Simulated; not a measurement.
LuN (rock salt, Fm-3m) at seven volumes, the unnamed program at the PBE level (PAW), scaled uniformly. One row is withheld.

| V (Å³/atom) | P (GPa) |
|---|---|
| 12.283 | 19.39 |
| 12.688 | 11.95 |
| 13.093 | 5.52 |
| 13.498 | 0.00 |
| 13.903 | -4.74 |
| 14.308 | ? |
| 14.713 | -12.33 |

Fit the shown pressures and predict the withheld one.

P = (3/2)B₀(x^(7/2) − x^(5/2))[1 + (3/4)(B′ − 4)(x − 1)] with x = (V₀/V)^(2/3). Least squares on the six rows gives V₀ = 13.499 Å³/atom, B₀ = 170 GPa, B′ = 4.00. At V = 14.308, x = 0.9619 and P = -8.81 GPa. The run itself gave -8.82 GPa.

The workflow started from a Materials Project entry (that database holds measured and hypothetical structures alike); the Crystallography Open Database files this formula in space group No. 225, but the cells were not matched. Whether it is the stable phase at ambient conditions was not checked. The PBE relaxation kept the symmetry of its start; of distortions, only those at the zone centre were tested. Scalar-relativistic: spin–orbit coupling is off unless named, which matters more the heavier the elements.

Potentials: the later of the program's two PAW sets.
